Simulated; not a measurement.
A: CdTe (zinc blende), a = 6.558 Å, b = 6.558 Å, c = 6.558 Å, α = 90.00°, β = 90.00°, γ = 90.00°
B: Si (diamond), a = b = c = 5.444 Å, α = β = γ = 90.00°
C: hypothetical YSi (rock salt), a = b = c = 5.834 Å, α = β = γ = 90.00°
D: hypothetical PdGe (rock salt), a = 5.166 Å, b = 5.166 Å, c = 5.166 Å, α = 90.00°, β = 90.00°, γ = 90.00°

Scan: energy against volume (even scaling of the relaxed cell, symmetry kept). One method and one kind of scan serve all of them; meshes and ranges differ. All were relaxed with their symmetry unable to fall. PdGe is run without spin polarisation. PdGe was placed on the rocksalt prototype; in this space group it isn't among the measured cells at hand, so it is a hypothetical phase, unless it forms under other conditions; the measured ambient cells at hand have space group No. 62. Spin-orbit coupling is left out. YSi is run without spin polarisation. YSi was placed on the rocksalt prototype; in this space group it isn't among the measured cells at hand, so it is a hypothetical phase, unless it forms under other conditions.

**Question.** Put the candidates in order of bulk modulus (fitted), lowest first, for r2SCAN (plane waves to 500 eV, PAW, scalar-relativistic).

**Answer.** A (40.3 GPa), C (68.1 GPa), B (96.4 GPa), D (120 GPa)

(A scan under strain: stresses follow from slopes of the energy per volume, elastic moduli from its curvatures.)
